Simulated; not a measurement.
## Sm2C3 and its competing phases

These are results of DFT PBE, scalar-relativistic, plane waves, PAW, and for the lanthanide a 4f-in-core norm-conserving potential, in the program, not measurements. All cells share a 690 eV cutoff and Γ-centred k meshes spaced at most about 0.3 Å⁻¹ (about 0.25 or finer for metals, 2π included). No spin polarisation.

The zero of energy is the elements' standard structures at the same level; no fitted shifts are applied.

Temperature and zero-point effects are left out. The reference form of C is held partly by dispersion forces, which this level lacks.

The competitors are the elements and 2 reference phases of this chemical system (from databases or known types: Sm2C, Sm2C3), relaxed at the same level; some compounds that the Crystallography Open Database lists (SmC10) aren't among them, so the margin is a lower bound.

The candidate was reached from: random cell.

```cif
data_structure
_symmetry_space_group_name_H-M 'I4/mmm'
_symmetry_Int_Tables_number 139
_cell_length_a 4.9408
_cell_length_b 4.9408
_cell_length_c 6.1421
_cell_angle_alpha 90.000
_cell_angle_beta 90.000
_cell_angle_gamma 90.000
_cell_volume 149.94
loop_
_atom_site_label
_atom_site_type_symbol
_atom_site_symmetry_multiplicity
_atom_site_Wyckoff_symbol
_atom_site_fract_x
_atom_site_fract_y
_atom_site_fract_z
_atom_site_occupancy
Sm1 Sm 4 c 0.00000 0.50000 0.00000 1
C1 C 4 e 0.00000 0.00000 0.77847 1
C2 C 2 a 0.00000 0.00000 0.00000 1
```

**Question.** Is it stable, and against what?

**Answer.** Not the lowest form: another structure of the same formula lies lower. Its formation energy is 0.146 eV/atom. The lowest competing phase at this composition is this:

```
phase      space group             source  share of atoms  ΔE_f (eV/atom)
Sm2C3  I-43d (No. 220)  Materials Project          1.0000          -0.215
```

The candidate lies 0.36 eV/atom above this phase. Its margin to the true hull is at least that. The candidate matches no cell in the subsets of the Crystallography Open Database and the Materials Project at hand. The margin is far too high for a likely synthesis. It holds C–C units of three or more atoms (shortest 1.36 Å).

The lanthanide is trivalent by construction, without f bands, f moments or other valences. The reference runs of the other elements, and any phases without the lanthanide, used 420 eV, which shifts energies against them by under 10 meV/atom. The lanthanide's reference is the lowest of its hcp, dhcp and fcc cells.
